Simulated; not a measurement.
# SrLi2SnS4 — 119Sn Mössbauer parameters

Cell: a diffraction structure from the COD, its atoms then relaxed with PBE in this cell.

```
Li Sr Sn S
1.0
    -3.32950    3.32950    3.95900
     3.32950   -3.32950    3.95900
     3.32950    3.32950   -3.95900
Li Sr Sn S
2 1 1 4
Direct
  0.25000 0.75000 0.50000
  0.75000 0.25000 0.50000
  0.50000 0.50000 0.00000
  0.00000 0.00000 0.00000
  0.03490 0.03490 0.41878
  0.96510 0.38388 0.00000
  0.61612 0.61612 0.58122
  0.38388 0.96510 0.00000
```

Atom numbers follow the list; atoms alike are taken as one site, whose name carries the number of the first.

Method: Kohn–Sham DFT, r2SCAN, plane waves and PAW, scalar-relativistic, 500 eV cutoff, Γ-centred 6×6×6 k-points, Fermi–Dirac smearing 0.02 eV.

Isomer shifts (against SnO₂) follow from the electron density at the nucleus, δ = α(ρ − ρ₀), with α = 0.093 mm s⁻¹ a₀³ and ρ₀ = 183072.84 a₀⁻³ from a line fitted to 8 measured compounds at this level of theory (rms miss 0.14 mm/s). ΔE_Q = ½eQV_zz(1 + η²/3)^½ with Q = -0.132 b for the 23.9 keV state.

Q: Where do the absorption lines lie?

A: Sn (1 atom a cell): δ = 1.29, |ΔE_Q| = 0.02 mm/s, a doublet too narrow to resolve, seen as one line at 1.29 mm/s.

The largest force is 0.3 eV/Å, so the atoms aren't at the calculated equilibrium and relaxing them would move these values. Without spin–orbit coupling (the program notes it for Sn) the gradients can shift by some per cent, and by up to a factor of two, as the program warns. With these PAW files V_zz is typically within 2 to 3 % of all-electron values, but misses above 10 % occur on Sn.

Time and hardware: the run behind this (8 atoms in its input) needed 53 s (wall time) on one thread of Arm Neoverse V1, with a peak memory of 0.82 GiB. The command was `dft run input.yaml --threads 1 --pin off --max-ram 3072MiB --backend cpu --events-out ev --progress --plain --runs-dir out`. The host was shared with other jobs. The program was a development build.
